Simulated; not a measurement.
IrPt$_{3}$ under strains and displacements

All numbers below come from DFT PBEsol, scalar-relativistic, plane waves, PAW.

Cutoff 420 eV; k points 10×10×10 on the computed 4-atom cell (Γ-centred); Gaussian smearing, width 0.10 eV; no spin polarisation.

Reference cell:

```
CELL_PARAMETERS angstrom
3.95125 0.00000 0.00000
0.00000 3.95125 0.00000
0.00000 0.00000 3.95125
ATOMIC_POSITIONS crystal
Ir 0.00000 0.00000 0.00000
Pt 0.00000 0.50000 0.50000
Pt 0.50000 0.00000 0.50000
Pt 0.50000 0.50000 0.00000
```

Each variant moves atoms of this cell by the vectors given, if any (Å), and then applies a symmetric strain (tensor components, Cartesian axes). The reference cell isn't relaxed at this level. Energies are per atom at zero smearing, counted from the lowest variant. Pressure is positive in compression.

1. strain (xx yy zz yz xz xy, %) 7.45 -3.51 0.41 -2.08 -1.25 -3.73
2. strain (xx yy zz yz xz xy, %) -2.82 -2.82 -2.82 0.00 0.00 0.00
3. strain (xx yy zz yz xz xy, %) 7.09 -1.91 -1.91 0.00 0.00 0.00; moves: Ir1 (0.104, 0.000, 0.000); Pt2 (-0.034, 0.000, 0.000); Pt3 (-0.035, 0.000, 0.000); Pt4 (-0.035, 0.000, 0.000)
4. strain (xx yy zz yz xz xy, %) 3.90 3.90 3.90 0.00 0.00 0.00

| variant | ΔE (meV/atom) | P (GPa) | largest force (eV/Å) | space group |
| --- | --- | --- | --- | --- |
| 1 | 128.2 | -17.36 | 0.00 | P-1 |
| 2 | 0.0 | 15.13 | 0.00 | Pm-3m |
| 3 | 90.5 | -16.21 | 0.76 | P4mm |
| 4 | 269.8 | -31.98 | 0.00 | Pm-3m |

Spin–orbit coupling is left out, which can shift energies with elements as heavy as these.

Time and hardware: 4 timed runs behind this (PBEsol single point; inputs of 4 atoms) took 5.5 to 64 s of wall time each, on one thread (processor not recorded). The program was a development build.
